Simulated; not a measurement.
Input:

Input:
```yaml
crystal:
  lattice:
    - [2.1453101245, -6.0517841851, 0.0]
    - [2.1453101245, 6.0517841851, 0.0]
    - [0.0, 0.0, 4.4413839586]
  atoms:
    - { symbol: Pb, position: [0.6300163427, 0.3699836573, 0.75] }
    - { symbol: Pb, position: [0.3699836573, 0.6300163427, 0.25] }
    - { symbol: Se, position: [0.8619569385, 0.1380430615, 0.75] }
    - { symbol: Se, position: [0.1380430615, 0.8619569385, 0.25] }
kpoints:
  mp_grid: { grid: [7, 7, 6] }
  band_path:
    path:
      - [[0.0, 0.0, 0.0], [-0.5, 0.5, 0.0], [-0.2814161751, 0.7185838249, 0.0]]  # Γ-Y-C_0
      - [[0.2814161751, 0.2814161751, 0.0], [0.0, 0.0, 0.0], [0.0, 0.0, 0.5], [0.2814161751, 0.2814161751, 0.5]]  # Σ_0-Γ-Z-A_0
      - [[-0.2814161751, 0.7185838249, 0.5], [-0.5, 0.5, 0.5], [-0.5, 0.5, 0.0]]  # E_0-T-Y
      - [[0.0, 0.0, 0.0], [0.0, 0.5, 0.0], [0.0, 0.5, 0.5], [0.0, 0.0, 0.5], [-0.5, 0.5, 0.5]]  # Γ-S-R-Z-T
      - [VBM, CBM]
    npoints: 10
hamiltonian:
  xc: r2scan
  dispersion: d4
  pseudopotentials: { kind: paw }
scf:
  n_extra_bands: 8
  convergence: { dr2_threshold: 0.0000000001 }
  occupations: { method: fixed }
checkpoint: { write: static.run }
output:
  forces: true
  stress: true
  eigenvalues: true
  cutoff_correction: 700 eV
  dos:
    e_range: [-15.0, 12.0]
    de: 0.05
    nscf_kmesh: { grid: [10, 10, 10] }
    projected: { site_lists: { cell: [Pb, Se] } }
```

Output (shortened):

```
Pseudopotential: Pb, paw, valence charge 14
Pseudopotential: Se, paw, valence charge 16
Functional definition: r2SCAN
Crystal: 4 atoms, lattice volume = 115.325 Å³
Basis set: ecut = 500 eV, 2909 PW (Γ), exchange–correlation on 192×192×144 points (64 copies of the dense FFT grid, shifted against one another)
Bands: 38, of which v1, the nominal top of the filled ones, is band 30 counted from 1 (29 counted from 0)
Symmetry: 8 space group operations
Space group: Cmcm (ITA 63), of the structure as read, at distance tolerance 4.9e-5 Å
k-points: 64 of 294
SCF iter   1: F=—  HF=-34801.050733 eV  |F-HF|=—  |Δ(HF+E_count)|=         —  Δρ=6.37e-3  dr2=5.48e-2  dr2_τ=9.42e-3  ethr=1.77e-3  ⟨swp⟩=5.0  Hψ=8444  notcnv=0  defer=361
preconditioner: auto → Resta (q_TF=auto, 2.447 Å⁻¹)
SCF iter   2: F=—  HF=-34801.051064 eV  |F-HF|=—  |Δ(HF+E_count)|=   3.31e-4  Δρ=2.63e-3  dr2=8.07e-3  dr2_τ=4.25e-4  ethr=9.14e-5  ⟨swp⟩=3.0  Hψ=4995  notcnv=0  defer=382
SCF iter   3: F=—  HF=-34801.050895 eV  |F-HF|=—  |Δ(HF+E_count)|=   1.69e-4  Δρ=7.92e-4  dr2=7.26e-4  dr2_τ=2.17e-5  ethr=1.34e-5  ⟨swp⟩=2.2  Hψ=3687  notcnv=0  defer=384
SCF iter   4: F=—  HF=-34801.051118 eV  |F-HF|=—  |Δ(HF+E_count)|=   2.23e-4  Δρ=2.99e-4  dr2=6.06e-5  dr2_τ=2.85e-6  ethr=1.21e-6  ⟨swp⟩=3.0  Hψ=4296  notcnv=0  defer=384
SCF iter   5: F=—  HF=-34801.051168 eV  |F-HF|=—  |Δ(HF+E_count)|=   5.03e-5  Δρ=5.60e-5  dr2=2.70e-6  dr2_τ=1.17e-7  ethr=1.01e-7  ⟨swp⟩=2.6  Hψ=3670  notcnv=0  defer=232
SCF iter   6: F=—  HF=-34801.051167 eV  |F-HF|=—  |Δ(HF+E_count)|=   1.14e-6  Δρ=1.04e-5  dr2=7.36e-8  dr2_τ=6.99e-9  ethr=4.49e-9  ⟨swp⟩=2.4  Hψ=3442  notcnv=0  defer=201
SCF iter   7: F=—  HF=-34801.051167 eV  |F-HF|=—  |Δ(HF+E_count)|=   1.27e-7  Δρ=2.37e-6  dr2=5.50e-9  dr2_τ=1.60e-10  ethr=1.23e-10  ⟨swp⟩=2.2  Hψ=3933  notcnv=0  defer=201
SCF iter   8: F=—  HF=-34801.051167 eV  |F-HF|=—  |Δ(HF+E_count)|=   1.51e-9  Δρ=2.97e-7  dr2=1.31e-10  dr2_τ=7.65e-12  ethr=9.16e-12  ⟨swp⟩=2.0  Hψ=3590  notcnv=0  defer=201
SCF iter   9: F=-34801.051167 eV  HF=-34801.051167 eV  |F-HF|=2.18e-11  |Δ(HF+E_count)|=  1.16e-10  Δρ=1.37e-7  dr2=3.25e-11  dr2_τ=1.31e-12  ethr=1.00e-12  ⟨swp⟩=12.3  Hψ=13302  notcnv=0
SCF 1 converged in 9 iterations: F = -34801.051167 eV  dr2 = 3.25e-11
NSCF: frozen V_eff on 52 k-points
NSCF: frozen V_eff on 52 k-points
NSCF: frozen V_eff on 52 k-points
NSCF: frozen V_eff on 52 k-points
NSCF: frozen V_eff on 52 k-points
NSCF: frozen V_eff on 9 k-points
NSCF: frozen V_eff on 19 k-points
NSCF: frozen V_eff on 52 k-points
NSCF: frozen V_eff on 35 k-points
NSCF: frozen V_eff on 33 k-points
NSCF: frozen V_eff on 36 k-points
NSCF: frozen V_eff on 30 k-points
NSCF: frozen V_eff on 14 k-points
NSCF: frozen V_eff on 15 k-points
NSCF: frozen V_eff on 18 k-points
NSCF: frozen V_eff on 8 k-points
NSCF: frozen V_eff on 2 k-points
NSCF: frozen V_eff on 8 k-points
NSCF: frozen V_eff on 8 k-points
NSCF: frozen V_eff on 2 k-points
NSCF: frozen V_eff on 8 k-points
NSCF: frozen V_eff on 2 k-points
NSCF: frozen V_eff on 125 k-points
NSCF: frozen V_eff on 186 k-points
SCF converged after 9 iterations
Free energy (F): -34801.051167 eV
Harris-Foulkes:  -34801.051167 eV  (|F-HF|=2.18e-11)
Internal energy: -34801.051167 eV  (E = F + TS)
E sigma→0 (E₀):  -34801.051167 eV
Estimated correction to a cutoff of 700 eV: -0.001022 eV
Fermi energy:    8.248718 eV
--- Per-component energies (eV) ---
  E_band       = -899.202661
  E_kinetic    = 811.834038
  E_local      = -7110.323648  (includes V_loc(G=0)·N_el)
  E_nonlocal   = -489.336792
  E_hartree    = 3313.291722
  E_xc         = -614.244331
  E_vxc        = -502.463682  (∫ρ·V_xc dr)
  E_paw        = -24713.917925  (= ΣΔE_a)
  E_vpaw       = -266.813786  (= ΣTr[D̂ρ^β])
  E_aug_tail   = -0.000366  (compensation charges beyond the density's cutoff)
  E_vtau       = 31.318071  (kinetic-family band-sum trace: ∫τ·v_τ [+ j·A + Jᵃ·Aᵃ] dr)
  E_ewald      = -5996.218548
  E_disp       = -0.536780  (pairwise vdW)
  E_core_change = -1.598536  (= ΣΔE_core)
  E_smearing   =  0.000000  (= −TS)
  E_closure    = 0.000000  (closes the sum)
  Σ components = -34801.051167   (vs F -34801.051167, Δ=0.00e0)
  [band-id]    e_kinetic+e_local+e_nonlocal+2·e_hartree+e_vxc+e_vpaw+e_augmentation_tail+e_vtau = -899.202723   (vs E_band -899.202661, Δ=-6.19e-5)
--- Forces (eV/Å), atoms counted from 1 ---
  atom   1  Pb     0.00000000     0.00036410     0.00000000
  atom   2  Pb     0.00000000    -0.00036410     0.00000000
  atom   3  Se     0.00000000    -0.00056356     0.00000000
  atom   4  Se     0.00000000     0.00056356     0.00000000
  max |Σ_I F_I| component: 0.00e0 eV/Å
--- Stress (GPa, compression-positive) ---
        0.000774       0.000000       0.000000
        0.000000       0.002888       0.000000
        0.000000       0.000000      -0.003376
  P = ⅓ Tr σ = 0.0001 GPa (0.001 kbar)
--- Band table (eV; the first three rows and the last of 64) ---
  k-point 0: bands = ["-39.2209", "-39.2209", "-39.2166", "-39.2163", "-39.2133", "-39.2132", "-39.2132", "-39.2131", "-39.2095", "-39.2095", "-8.9268", "-8.8372", "-8.8303", "-8.8286", "-8.8020", "-8.7962", "-8.7958", "-8.7792", "-8.7705", "-8.7326", …
  k-point 1: bands = ["-39.2209", "-39.2209", "-39.2166", "-39.2163", "-39.2133", "-39.2133", "-39.2132", "-39.2131", "-39.2095", "-39.2094", "-8.9123", "-8.8376", "-8.8326", "-8.8174", "-8.8104", "-8.8072", "-8.7934", "-8.7728", "-8.7671", "-8.7403", …
  k-point 2: bands = ["-39.2209", "-39.2209", "-39.2165", "-39.2164", "-39.2133", "-39.2133", "-39.2131", "-39.2131", "-39.2094", "-39.2094", "-8.8809", "-8.8422", "-8.8242", "-8.8228", "-8.8228", "-8.8010", "-8.7920", "-8.7662", "-8.7634", "-8.7600", …
  k-point 63: bands = ["-39.2209", "-39.2209", "-39.2165", "-39.2165", "-39.2133", "-39.2133", "-39.2131", "-39.2131", "-39.2094", "-39.2094", "-8.8605", "-8.8605", "-8.8208", "-8.8208", "-8.8024", "-8.8024", "-8.7720", "-8.7720", "-8.7719", "-8.7719", …
```

Cost: very roughly 3 core-minutes on shared cores.

The first step of the workflow began from a Materials Project structure, measured or hypothetical; the Crystallography Open Database copy checked does not list it. It is not the phase usual at ambient conditions (space group No. 225). Symmetry was held in the r²SCAN+D4 relaxation; its stability against distortions is not shown here. Spin–orbit coupling is left out wherever it is not named.

Potentials: the later of the program's two PAW sets.

The program is a plane-wave DFT code.
